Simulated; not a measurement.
Input file for the program:

Input:
```yaml
crystal:
  lattice:
    - [3.2324160781, 0.0, 0.0]
    - [-1.6162080391, 2.7993544393, 0.0]
    - [0.0, 0.0, 5.2609049001]
  atoms:
    - { symbol: Hg, position: [0.6666666667, 0.3333333333, 0.75] }
    - { symbol: Hg, position: [0.3333333333, 0.6666666667, 0.25] }
kpoints:
  mp_grid: { grid: [15, 15, 8] }
basis: { xc_grid: 2 }
hamiltonian:
  xc: pbesol
  pseudopotentials: { kind: paw }
scf:
  occupations: { method: gaussian, width: 0.1 }
relax:
  f_tol: 0.01
  max_steps: 60
  cell: { stress_tol: 0.008 }
output: { eigenvalues: true }
```

Output (shortened):

```
Pseudopotential: Hg, paw, valence charge 20
Functional definition: PBEsol
Crystal: 2 atoms, lattice volume = 47.604 Å³
Basis set: ecut = 420 eV, 941 PW (Γ), exchange–correlation on 48×48×72 points (8 copies of the dense FFT grid, shifted against one another)
Bands: 24, of which v1, the nominal top of the filled ones, is band 20 counted from 1 (19 counted from 0)
Symmetry: 24 space group operations
Space group: P63/mmc (ITA 194), of the structure as read, at distance tolerance 3.6e-5 Å
k-points: 135 of 1800
SCF 1 converged in 6 iterations: F = -27335.982279 eV  dr2 = 1.05e-8
relax step   1: F+E_penalty+E_count = -27335.98227905 eV  Δ(F+E_penalty+E_count) = +0.000e0 eV  max|allowed force component| = 3.007e-17 eV/Å  Δτ_max = 0.0000 Å  P = -0.211 GPa  Ω = 47.604 Å³  (6 SCF iters, dr2 threshold 1.00e-7 eV, accepted)
Crystal: 2 atoms, lattice volume = 47.375 Å³
SCF 2 converged in 4 iterations: F = -27335.982862 eV  dr2 = 5.04e-8
relax step   2: F+E_penalty+E_count = -27335.98286216 eV  Δ(F+E_penalty+E_count) = -5.831e-4 eV  max|allowed force component| = 8.095e-18 eV/Å  Δτ_max = 0.0000 Å  P = -0.090 GPa  Ω = 47.375 Å³  energy of the carried Pulay correction = +5.533e-5 eV  (4 SCF …
Crystal: 2 atoms, lattice volume = 46.609 Å³
Basis set: ecut = 420 eV, 929 PW (Γ), exchange–correlation on 48×48×72 points (8 copies of the dense FFT grid, shifted against one another)
SCF 3 converged in 5 iterations: F = -27335.984105 eV  dr2 = 6.55e-8
relax step   3: F+E_penalty+E_count = -27335.98410460 eV  Δ(F+E_penalty+E_count) = -1.242e-3 eV  max|allowed force component| = 1.619e-17 eV/Å  Δτ_max = 0.0000 Å  P = +0.507 GPa  Ω = 46.609 Å³  energy of the carried Pulay correction = +2.437e-4 eV  (5 SCF …
Crystal: 2 atoms, lattice volume = 47.049 Å³
Basis set: ecut = 420 eV, 953 PW (Γ), exchange–correlation on 48×48×72 points (8 copies of the dense FFT grid, shifted against one another)
SCF 4 converged in 4 iterations: F = -27335.984849 eV  dr2 = 8.62e-8
relax step   4: F+E_penalty+E_count = -27335.98484876 eV  Δ(F+E_penalty+E_count) = -7.442e-4 eV  max|allowed force component| = 5.782e-18 eV/Å  Δτ_max = 0.0000 Å  P = +0.186 GPa  Ω = 47.049 Å³  energy of the carried Pulay correction = +1.365e-4 eV  (4 SCF …
Crystal: 2 atoms, lattice volume = 47.444 Å³
SCF 5 converged in 5 iterations: F = -27335.985736 eV  dr2 = 1.13e-8
relax step   5: F+E_penalty+E_count = -27335.98573553 eV  Δ(F+E_penalty+E_count) = -8.868e-4 eV  max|allowed force component| = 4.395e-17 eV/Å  Δτ_max = 0.0000 Å  P = +0.004 GPa  Ω = 47.444 Å³  energy of the carried Pulay correction = +4.284e-5 eV  (5 SCF …
Crystal: 2 atoms, lattice volume = 48.425 Å³
Basis set: ecut = 420 eV, 917 PW (Γ), exchange–correlation on 48×48×72 points (8 copies of the dense FFT grid, shifted against one another)
SCF 6 converged in 6 iterations: F = -27335.991764 eV  dr2 = 8.69e-9
relax step   6: F+E_penalty+E_count = -27335.99176368 eV  Δ(F+E_penalty+E_count) = -6.028e-3 eV  max|allowed force component| = 4.395e-17 eV/Å  Δτ_max = 0.0000 Å  P = -0.588 GPa  Ω = 48.425 Å³  energy of the carried Pulay correction = -1.822e-4 eV  (6 SCF …
Crystal: 2 atoms, lattice volume = 47.816 Å³
Basis set: ecut = 420 eV, 933 PW (Γ), exchange–correlation on 48×48×72 points (8 copies of the dense FFT grid, shifted against one another)
SCF 7 converged in 5 iterations: F = -27335.998695 eV  dr2 = 1.33e-7
relax step   7: F+E_penalty+E_count = -27335.99869521 eV  Δ(F+E_penalty+E_count) = -6.932e-3 eV  max|allowed force component| = 1.388e-17 eV/Å  Δτ_max = 0.0000 Å  P = +0.451 GPa  Ω = 47.816 Å³  energy of the carried Pulay correction = -3.225e-5 eV  (5 SCF …
Crystal: 2 atoms, lattice volume = 48.441 Å³
Basis set: ecut = 420 eV, 945 PW (Γ), exchange–correlation on 48×48×72 points (8 copies of the dense FFT grid, shifted against one another)
SCF 8 converged in 5 iterations: F = -27336.000764 eV  dr2 = 2.12e-8
relax step   8: F+E_penalty+E_count = -27336.00076417 eV  Δ(F+E_penalty+E_count) = -2.069e-3 eV  max|allowed force component| = 5.782e-17 eV/Å  Δτ_max = 0.0000 Å  P = -0.247 GPa  Ω = 48.441 Å³  energy of the carried Pulay correction = -1.818e-4 eV  (5 SCF …
Crystal: 2 atoms, lattice volume = 48.050 Å³
SCF 9 converged in 4 iterations: F = -27336.001138 eV  dr2 = 7.95e-8
relax step   9: F+E_penalty+E_count = -27336.00113752 eV  Δ(F+E_penalty+E_count) = -3.733e-4 eV  max|allowed force component| = 1.619e-17 eV/Å  Δτ_max = 0.0000 Å  P = +0.011 GPa  Ω = 48.050 Å³  energy of the carried Pulay correction = -8.983e-5 eV  (4 SCF …
Crystal: 2 atoms, lattice volume = 48.067 Å³
SCF 10 converged in 5 iterations: F = -27336.001134 eV  dr2 = 5.61e-11
relax step  10: F+E_penalty+E_count = -27336.00113411 eV  Δ(F+E_penalty+E_count) = +3.408e-6 eV  max|allowed force component| = 3.469e-17 eV/Å  Δτ_max = 0.0000 Å  P =  0.000 GPa  Ω = 48.067 Å³  energy of the carried Pulay correction = -9.378e-5 eV  (5 SCF …
Crystal: 2 atoms, lattice volume = 48.067 Å³
Basis set: ecut = 420 eV, 945 PW (Γ), exchange–correlation on 48×48×64 points (8 copies of the dense FFT grid, shifted against one another)
SCF 11 converged in 7 iterations: F = -27336.001455 eV  dr2 = 2.17e-13
relax step  11: F+E_penalty+E_count = -27336.00145490 eV  Δ(F+E_penalty+E_count) = -3.208e-4 eV  max|allowed force component| = 3.238e-17 eV/Å  Δτ_max = 0.0000 Å  P = +0.012 GPa  Ω = 48.067 Å³  stress off target by 2.89e-2 GPa  SCF on the basis re-selected at …
Crystal: 2 atoms, lattice volume = 48.135 Å³
SCF 12 converged in 5 iterations: F = -27336.001445 eV  dr2 = 7.81e-10
relax step  12: F+E_penalty+E_count = -27336.00144540 eV  Δ(F+E_penalty+E_count) = +9.500e-6 eV  max|allowed force component| = 1.388e-17 eV/Å  Δτ_max = 0.0000 Å  P = +0.011 GPa  Ω = 48.135 Å³  energy of the carried Pulay correction = -1.786e-5 eV  (5 SCF …
Crystal: 2 atoms, lattice volume = 48.133 Å³
SCF 13 converged in 3 iterations: F = -27336.001452 eV  dr2 = 1.61e-9
relax step  13: F+E_penalty+E_count = -27336.00145230 eV  Δ(F+E_penalty+E_count) = -6.898e-6 eV  max|allowed force component| = 3.701e-17 eV/Å  Δτ_max = 0.0000 Å  P = -0.002 GPa  Ω = 48.133 Å³  energy of the carried Pulay correction = -1.688e-5 eV  (3 SCF …
Crystal: 2 atoms, lattice volume = 48.133 Å³
SCF 14 converged in 6 iterations: F = -27336.001469 eV  dr2 = 6.64e-14
relax step  14: F+E_penalty+E_count = -27336.00146913 eV  Δ(F+E_penalty+E_count) = -1.683e-5 eV  max|allowed force component| = 5.551e-17 eV/Å  Δτ_max = 0.0000 Å  P = -0.003 GPa  Ω = 48.133 Å³  stress off target by 4.34e-3 GPa  SCF on the basis re-selected at …
SCF converged after 6 iterations
Stability not checked: this state was not tested for a lower state beside it, because too few of the mixer's solves of this state at the end of the SCF gave a …
Free energy (F): -27336.001469 eV
Harris-Foulkes:  -27336.001469 eV  (|F-HF|=7.28e-12)
Internal energy: -27335.999146 eV  (E = F + TS)
E sigma→0 (E₀):  -27336.000307 eV
Entropy (-TS):   -0.002324 eV (-1.162 meV/atom)
Fermi energy:    14.316856 eV
--- Per-component energies (eV) ---
  E_band       = -794.118424
  E_kinetic    = 1209.037603
  E_local      = -5099.640047  (includes V_loc(G=0)·N_el)
  E_nonlocal   = 152.235772
  E_hartree    = 2178.922485
  E_xc         = -438.246467
  E_vxc        = -523.810617  (∫ρ·V_xc dr)
  E_paw        = -19602.090081  (= ΣΔE_a)
  E_vpaw       = -889.787881  (= ΣTr[D̂ρ^β])
  E_aug_tail   = 0.001765  (compensation charges beyond the density's cutoff)
  E_ewald      = -5736.877478
  E_core_change = 0.657303  (= ΣΔE_core)
  E_smearing   = -0.002324  (= −TS)
  E_closure    = 0.000000  (closes the sum)
  Σ components = -27336.001469   (vs F -27336.001469, Δ=0.00e0)
--- Forces (eV/Å), atoms counted from 1 ---
  atom   1  Hg     0.00000000     0.00000000     0.00000000
  atom   2  Hg     0.00000000     0.00000000     0.00000000
  max |Σ_I F_I| component: 0.00e0 eV/Å
--- Stress (GPa, compression-positive) ---
       -0.004339       0.000000       0.000000
        0.000000      -0.004339       0.000000
        0.000000       0.000000       0.000611
  P = ⅓ Tr σ = -0.0027 GPa (-0.027 kbar)
--- Band table (eV; the first three rows and the last of 135) ---
  k-point 0: bands = ["-100.5151", "-100.5124", "-48.9440", "-48.8967", "-48.8967", "-48.8842", "-48.8798", "-48.8798", "5.2722", "6.4379", "7.2778", "7.2778", "7.3941", "7.3941", "7.6223", "7.6223", "7.8634", "8.4691", "8.4691", "13.8720", "14.9193", …
  k-point 1: bands = ["-100.5150", "-100.5125", "-48.9417", "-48.8961", "-48.8961", "-48.8865", "-48.8804", "-48.8804", "5.4116", "6.4816", "7.1516", "7.1516", "7.5543", "7.5543", "7.5767", "7.5767", "7.8211", "8.4873", "8.4873", "12.3088", "16.7086", …
  k-point 2: bands = ["-100.5147", "-100.5128", "-48.9353", "-48.8942", "-48.8942", "-48.8930", "-48.8823", "-48.8823", "5.8200", "6.6032", "7.0537", "7.0537", "7.3981", "7.3981", "7.7102", "7.8349", "7.8349", "8.4988", "8.4988", "10.5619", "19.1354", …
  k-point 134: bands = ["-100.5136", "-100.5136", "-48.9267", "-48.9267", "-48.8951", "-48.8951", "-48.8815", "-48.8815", "6.7296", "6.7296", "7.2829", "7.2829", "7.5914", "7.5914", "7.7879", "7.7879", "8.2610", "8.2610", "13.6138", "13.6138", "15.0305", …
--- Relaxed structure (12 steps of the walk, 12 accepted, 2 SCFs on fresh bases) ---
  F+E_penalty+E_count = -27336.00146913 eV   max|allowed force component| = 5.551e-17 eV/Å   (the final SCF, on the basis selected at the relaxed cell)
  cell:  # Å, volume = 48.1331 Å³
    - [3.460939100564025, 3.090840689188317e-11, 0.0]
    - [-1.73046955030878, 2.997261182023857, 0.0]
    - [0.0, 0.0, 4.640074783015434]
  atoms:
    - { symbol: Hg, position: [0.6666666666666667, 0.33333333333333337, 0.7499999999999998] }
    - { symbol: Hg, position: [0.33333333333333337, 0.6666666666666667, 0.24999999999999997] }
```

Cost: roughly 70 core-seconds on shared cores.

Space group P6_3/mmc (hcp (Mg type)). The first step of the workflow began from a Materials Project structure, measured or hypothetical; the Crystallography Open Database copy checked does not list it. It is not the usual solid phase (space group No. 166). The PBEsol relaxation kept the symmetry of its start; whether a distortion lowers the energy is not shown. The substance is a gas or liquid at ambient conditions. Scalar-relativistic: spin–orbit coupling is off unless named, which matters more the heavier the elements.

Potentials: the later of the program's two PAW sets.

The program is a plane-wave DFT code.
